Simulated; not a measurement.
KMnAg3C6N6, one structure, two calculations

Cell: a refined structure from the COD, ions relaxed with PBE at fixed cell.

Space group P312 (No. 149); a = 6.9219, c = 8.1465 Å, γ = 120.00°.

```
site  Wyckoff  site symmetry       x       y       z
   K       1e            3.2  0.6667  0.3333  0.0000
  Mn       1a            3.2  0.0000  0.0000  0.0000
  Ag       3k            ..2  0.4922  0.9843  0.5000
   C       6l              1  0.3419  0.9934  0.2860
   N       6l              1  0.2569  0.0039  0.1649
```

One atom of each set is listed.

First run. Level of theory: DFT, PBE, plane waves and PAW, scalar-relativistic, collinear spin, 420 eV cutoff, Γ-centred 6×6×4 k-points, Fermi–Dirac smearing 0.05 eV. Start moments as typed (μB): 4 on each Mn, none on the rest.

| site | V_zz (10²¹ V/m²) | η | m (μB) |
| --- | --- | --- | --- |
| K | 0.74 | 0.00 | 0.00 |
| Mn | -0.24 | 0.00 | 4.14 |
| Ag | -28.6 | 0.04 | 0.01 |
| C | -5.70 | 0.05 | 0.01 |
| N | -6.43 | 0.05 | 0.01 |

Second run. The same atoms and settings, except that the cutoff is 300 eV.

Q: What does the second run give?

A: 

| site | V_zz | η | change of V_zz | m (μB) |
| --- | --- | --- | --- | --- |
| K | 0.74 | 0.00 | 0.00 | 0.00 |
| Mn | -0.20 | 0.00 | +0.04 | 4.15 |
| Ag | -28.2 | 0.04 | +0.40 | 0.01 |
| C | -5.27 | 0.05 | +0.43 | 0.01 |
| N | -5.89 | 0.05 | +0.54 | 0.01 |

The largest change of V_zz is on N, from -6.43 to -5.89. In per cent, |V_zz| changes by -1 on K, -1 on Ag, -8 on C, -8 on N (all sites that start above 0.5).

Without spin–orbit coupling (the program notes it for Ag) the gradients can shift by some per cent, and by up to a factor of two, as the program warns. The database entry as given showed forces above 3 eV/Å or a pressure above 30 GPa, though relaxing it moves no atom far. All moments are parallel here, as the start or the cell imposes; many such compounds order antiparallel, where fields and spin densities carried over to other atoms largely cancel. The magnetic order is the one that the run reached from its start moments, not necessarily the measured one.

Run times: of two timed runs behind this (inputs of 17 atoms), the shorter took 81 s of wall time and the longer 4.6 min, on 2 threads of Arm Neoverse V1. Launch command: `dft run input.yaml --threads 2 --pin off --max-ram 5120MiB --backend cpu --events-out ev --progress --plain --runs-dir out`. The hosts were shared with other jobs. The program was a development build.
